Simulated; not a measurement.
Input and command of a plane-wave DFT calculation:

```yaml
crystal:
  lattice:
    - [5.8363508178, 0.0, 0.0]
    - [0.0, 5.8363508178, 0.0]
    - [0.0, 0.0, 2.9181754089]
  atoms:
    - { symbol: Ga, position: [0.0, 0.5, 0.0] }
    - { symbol: Ga, position: [0.0, 0.0, 0.0] }
    - { symbol: Ga, position: [0.5, 0.5, 0.0] }
    - { symbol: Ga, position: [0.5, 0.0, 0.0] }
    - { symbol: Ni, position: [0.25, 0.25, 0.5], spin: 2.0 }
    - { symbol: Ni, position: [0.25, 0.75, 0.5], spin: 2.0 }
    - { symbol: Ni, position: [0.75, 0.25, 0.5], spin: 2.0 }
    - { symbol: Ni, position: [0.75, 0.75, 0.5], spin: 2.0 }
    - { symbol: H, position: [0.0, 0.125, 0.5] }
basis:
  ecutwfc: 420
kpoints:
  mp_grid: { grid: [4, 4, 6] }
hamiltonian:
  xc: pbe
scf:
  occupations: { method: gaussian, width: 0.1 }
  lower_state_search: "off"
output:
  forces: true
  stress: true
  eigenvalues: true
  populations: true
magnetization:
  spin_polarized: true
```

```bash
dft run input.yaml --threads 2 --pin off --max-ram 5120MiB --backend cpu --events-out ev --progress --plain --runs-dir out
```

Processor: Arm Neoverse V1, 2 threads, on a host shared with other jobs.

Question: How long does it run, and how much memory does it take?

Answer: About 61 s on 2 threads of Arm Neoverse V1 (shared host), peak memory 0.64 GiB. It solves 80 bands at 36 k points (the mesh reduced by the symmetry that the task leaves, which can be less than the crystal's) with about 1925 plane waves, in 17 SCF iterations.
